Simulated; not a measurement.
Input:

Input:
```yaml
crystal:
  lattice:
    - [3.1118877819, 0.0, 0.0]
    - [-1.5559438909, 2.6949738728, 0.0]
    - [0.0, 0.0, 7.3509576136]
  atoms:
    - { symbol: Ga, position: [0.5, 0.5, 0.1666666667] }
    - { symbol: Ga, position: [0.5, 0.0, 0.5] }
    - { symbol: Ga, position: [0.0, 0.5, 0.8333333333] }
    - { symbol: N, position: [0.5, 0.5, 0.6666666667] }
    - { symbol: N, position: [0.5, 0.0, 0.0] }
    - { symbol: N, position: [0.0, 0.5, 0.3333333333] }
kpoints:
  mp_grid: { grid: [10, 10, 4] }
hamiltonian:
  xc: r2scan
  dispersion: d4
  pseudopotentials: { kind: paw }
scf:
  occupations: { method: gaussian, width: 0.01 }
relax:
  f_tol: 0.002
  max_steps: 60
  cell: { stress_tol: 0.03 }
output: { eigenvalues: true }
```

Output (shortened):

```
Pseudopotential: Ga, paw, valence charge 13
Pseudopotential: N, paw, valence charge 5
Functional definition: r2SCAN
Crystal: 6 atoms, lattice volume = 61.648 Å³
Basis set: ecut = 500 eV, 1587 PW (Γ), exchange–correlation on 96×96×216 points (64 copies of the dense FFT grid, shifted against one another)
Bands: 33, of which v1, the nominal top of the filled ones, is band 27 counted from 1 (26 counted from 0)
Symmetry: 12 space group operations
Space group: P6422 (ITA 181), of the structure as read, at distance tolerance 4.0e-5 Å
k-points: 42 of 400 (time reversal used)
SCF iter   1: F=—  HF=-12527.617707 eV  |F-HF|=—  |Δ(HF+E_count)|=         —  Δρ=1.38e-2  dr2=4.86e-2  dr2_τ=2.69e-1  ethr=1.77e-3  ⟨swp⟩=6.3  Hψ=5562  notcnv=0
preconditioner: auto → Resta (q_TF=auto, 2.669 Å⁻¹)
SCF iter   2: F=—  HF=-12527.738223 eV  |F-HF|=—  |Δ(HF+E_count)|=   1.21e-1  Δρ=6.90e-3  dr2=1.92e-2  dr2_τ=4.49e-4  ethr=9.00e-5  ⟨swp⟩=2.2  Hψ=3063  notcnv=0  defer=62
SCF iter   3: F=—  HF=-12527.736491 eV  |F-HF|=—  |Δ(HF+E_count)|=   1.73e-3  Δρ=4.03e-3  dr2=4.46e-3  dr2_τ=2.32e-4  ethr=3.55e-5  ⟨swp⟩=2.3  Hψ=2086  notcnv=0  defer=62
SCF iter   4: F=—  HF=-12527.736392 eV  |F-HF|=—  |Δ(HF+E_count)|=   9.85e-5  Δρ=4.13e-4  dr2=6.96e-5  dr2_τ=1.95e-5  ethr=8.26e-6  ⟨swp⟩=3.0  Hψ=2463  notcnv=0  defer=62
SCF iter   5: F=—  HF=-12527.736433 eV  |F-HF|=—  |Δ(HF+E_count)|=   4.10e-5  Δρ=1.84e-4  dr2=9.72e-6  dr2_τ=1.07e-6  ethr=1.29e-7  ⟨swp⟩=2.2  Hψ=2239  notcnv=0  defer=62
SCF iter   6: F=—  HF=-12527.736441 eV  |F-HF|=—  |Δ(HF+E_count)|=   8.46e-6  Δρ=5.19e-5  dr2=1.86e-6  dr2_τ=9.98e-8  ethr=1.80e-8  ⟨swp⟩=3.0  Hψ=2458  notcnv=0  defer=62
SCF iter   7: F=—  HF=-12527.736441 eV  |F-HF|=—  |Δ(HF+E_count)|=   2.16e-7  Δρ=1.82e-5  dr2=2.14e-7  dr2_τ=1.73e-8  ethr=3.45e-9  ⟨swp⟩=2.0  Hψ=2294  notcnv=0  defer=62
SCF iter   8: F=-12527.736441 eV  HF=-12527.736441 eV  |F-HF|=2.59e-8  |Δ(HF+E_count)|=   3.54e-8  Δρ=8.25e-6  dr2=4.44e-8  dr2_τ=8.62e-10  ethr=1.85e-10  ⟨swp⟩=8.1  Hψ=5101  notcnv=0
SCF 1 converged in 8 iterations: F = -12527.736441 eV  dr2 = 4.44e-8
relax step   1: F+E_penalty+E_count = -12527.73644117 eV  Δ(F+E_penalty+E_count) = +0.000e0 eV  max|allowed force component| = 1.850e-17 eV/Å  Δτ_max = 0.0000 Å  P = -0.024 GPa  Ω = 61.648 Å³  (8 SCF iters, dr2 threshold 1.00e-7 eV, accepted)
Crystal: 6 atoms, lattice volume = 61.648 Å³
iter 1 solved again at ethr=1.70e-8 eV; its pass at ethr=3.10e-3 eV (dr2=9.19e-6 eV) is discarded
SCF iter   1: F=—  HF=-12527.736440 eV  |F-HF|=—  |Δ(HF+E_count)|=         —  Δρ=8.25e-6  dr2=4.42e-8  dr2_τ=8.71e-10  ethr=1.70e-8  ⟨swp⟩=3.1  Hψ=9494  notcnv=0
preconditioner: auto → Resta (q_TF=auto, 2.669 Å⁻¹)
SCF iter   2: F=—  HF=-12527.736441 eV  |F-HF|=—  |Δ(HF+E_count)|=   1.61e-6  Δρ=3.36e-6  dr2=4.66e-9  dr2_τ=7.67e-10  ethr=8.18e-11  ⟨swp⟩=2.0  Hψ=2163  notcnv=0
SCF iter   3: F=—  HF=-12527.736441 eV  |F-HF|=—  |Δ(HF+E_count)|=  6.26e-10  Δρ=1.47e-6  dr2=8.52e-10  dr2_τ=4.59e-11  ethr=8.63e-12  ⟨swp⟩=1.4  Hψ=1576  notcnv=0
SCF iter   4: F=—  HF=-12527.736441 eV  |F-HF|=—  |Δ(HF+E_count)|=  2.35e-10  Δρ=2.57e-7  dr2=3.39e-11  dr2_τ=1.82e-12  ethr=1.58e-12  ⟨swp⟩=3.0  Hψ=2513  notcnv=0
SCF iter   5: F=-12527.736441 eV  HF=-12527.736441 eV  |F-HF|=5.46e-12  |Δ(HF+E_count)|=  9.09e-12  Δρ=1.01e-7  dr2=5.57e-12  dr2_τ=2.08e-13  ethr=1.00e-12  ⟨swp⟩=5.1  Hψ=6137  notcnv=0
SCF 2 converged in 5 iterations: F = -12527.736441 eV  dr2 = 5.57e-12
relax step   2: F+E_penalty+E_count = -12527.73644119 eV  Δ(F+E_penalty+E_count) = -1.840e-8 eV  max|allowed force component| = 1.320e-17 eV/Å  Δτ_max = 0.0000 Å  P = -0.025 GPa  Ω = 61.648 Å³  stress off target by 2.49e-2 GPa  SCF on the basis re-selected at …
basis re-selected at this cell: Δ(F+E_penalty+E_count) = -1.840e-8 eV, ΔP =  0.000 GPa vs the last step
the relaxation is at rest under the 12 symmetry operations that the run kept from its start: a minimum is not shown …
SCF converged after 5 iterations
Stability not checked: this state was not tested for a lower state beside it, because too few of the mixer's solves of this state at the end of the SCF gave a …
Free energy (F): -12527.736441 eV
Harris-Foulkes:  -12527.736441 eV  (|F-HF|=5.46e-12)
Internal energy: -12527.736441 eV  (E = F + TS)
E sigma→0 (E₀):  -12527.736441 eV
Fermi energy:    12.289417 eV
--- Per-component energies (eV) ---
  E_band       = 34.232476
  E_kinetic    = 742.456683
  E_local      = -5380.375446  (includes V_loc(G=0)·N_el)
  E_nonlocal   = 1430.245859
  E_hartree    = 2504.105011
  E_xc         = -365.713891
  E_vxc        = -430.960356  (∫ρ·V_xc dr)
  E_paw        = -6412.641461  (= ΣΔE_a)
  E_vpaw       = -1358.537330  (= ΣTr[D̂ρ^β])
  E_aug_tail   = -0.000053  (compensation charges beyond the density's cutoff)
  E_vtau       = 23.193163  (kinetic-family band-sum trace: ∫τ·v_τ [+ j·A + Jᵃ·Aᵃ] dr)
  E_ewald      = -5042.810055
  E_disp       = -0.955184  (pairwise vdW)
  E_core_change = -2.047903  (= ΣΔE_core)
  E_smearing   =  0.000000  (= −TS)
  E_closure    = 0.000000  (closes the sum)
  Σ components = -12527.736441   (vs F -12527.736441, Δ=0.00e0)
  [band-id]    e_kinetic+e_local+e_nonlocal+2·e_hartree+e_vxc+e_vpaw+e_augmentation_tail+e_vtau = 34.232541   (vs E_band 34.232476, Δ=6.45e-5)
--- Forces (eV/Å), atoms counted from 1 ---
  atom   1  Ga     0.00000000     0.00000000     0.00000000
  atom   2  Ga     0.00000000     0.00000000     0.00000000
  atom   3  Ga     0.00000000     0.00000000     0.00000000
  atom   4  N      0.00000000     0.00000000     0.00000000
  atom   5  N      0.00000000     0.00000000     0.00000000
  atom   6  N      0.00000000     0.00000000     0.00000000
  max |Σ_I F_I| component: 4.05e-18 eV/Å
--- Stress (GPa, compression-positive) ---
       -0.024860       0.000000       0.000000
        0.000000      -0.024860       0.000000
        0.000000       0.000000      -0.024599
  P = ⅓ Tr σ = -0.0248 GPa (-0.248 kbar)
--- Band table (eV; the first three rows and the last of 42) ---
  k-point 0: bands = ["-6.2005", "-4.6900", "-4.6900", "-3.0532", "-3.0532", "-3.0005", "-2.9395", "-2.9395", "-2.9256", "-2.9256", "-2.9254", "-2.9197", "-2.8510", "-2.8510", "-2.7721", "-2.6967", "-2.4974", "-2.4974", "5.3712", "5.3712", "9.0251", …
  k-point 1: bands = ["-6.0798", "-5.2275", "-4.3066", "-3.1324", "-3.0087", "-2.9834", "-2.9787", "-2.9420", "-2.9188", "-2.9037", "-2.8973", "-2.8858", "-2.8731", "-2.8343", "-2.7721", "-2.7305", "-2.6883", "-2.1714", "4.1106", "6.9775", "9.1647", …
  k-point 2: bands = ["-5.7349", "-5.7349", "-4.1772", "-3.1609", "-3.0094", "-3.0094", "-3.0025", "-2.9017", "-2.9017", "-2.8836", "-2.8836", "-2.8725", "-2.8282", "-2.8196", "-2.8196", "-2.7594", "-2.7594", "-1.9745", "3.5988", "8.6711", "8.6711", "9.5537", …
  k-point 41: bands = ["-4.6364", "-4.5997", "-4.4341", "-3.1789", "-2.9854", "-2.9562", "-2.9454", "-2.9240", "-2.9191", "-2.8756", "-2.8440", "-2.8396", "-2.7079", "-2.7033", "-2.6447", "-1.6781", "-1.0531", "-0.7076", "4.0844", "4.9709", "6.0530", …
--- Relaxed structure (1 steps of the walk, 1 accepted, 1 SCFs on fresh bases) ---
  F+E_penalty+E_count = -12527.73644119 eV   max|allowed force component| = 1.320e-17 eV/Å   (the final SCF, on the basis selected at the relaxed cell)
  cell:  # Å, volume = 61.6485 Å³
    - [3.1118877818700885, -2.8867561545614762e-11, 0.0]
    - [-1.5559438909100443, 2.6949738728403383, 0.0]
    - [0.0, 0.0, 7.3509576136]
  atoms:
    - { symbol: Ga, position: [0.5, 0.5, 0.1666666666666666] }
    - { symbol: Ga, position: [0.49999999999999994, 0.0, 0.4999999999999999] }
    - { symbol: Ga, position: [0.0, 0.49999999999999994, 0.833333333333333] }
    - { symbol: N, position: [0.5, 0.5, 0.6666666666666664] }
    - { symbol: N, position: [0.49999999999999994, 0.0, 0.0] }
    - { symbol: N, position: [0.0, 0.49999999999999994, 0.3333333333333332] }
```

Cost: around 14 core-seconds (rough) on shared cores.

Space group P6_422. The start of the workflow was typed in or built on a structure type; neither database checked (COD, Materials Project) lists it. It is not the phase usual at ambient conditions (space group No. 186, 216). The cell was relaxed with r²SCAN+D4 under the symmetry of its start; whether a distortion lowers the energy is not shown. Scalar-relativistic: spin–orbit coupling is off unless named, which matters more the heavier the elements.

Potentials: the later of the program's two PAW sets.

The program is a plane-wave DFT code.
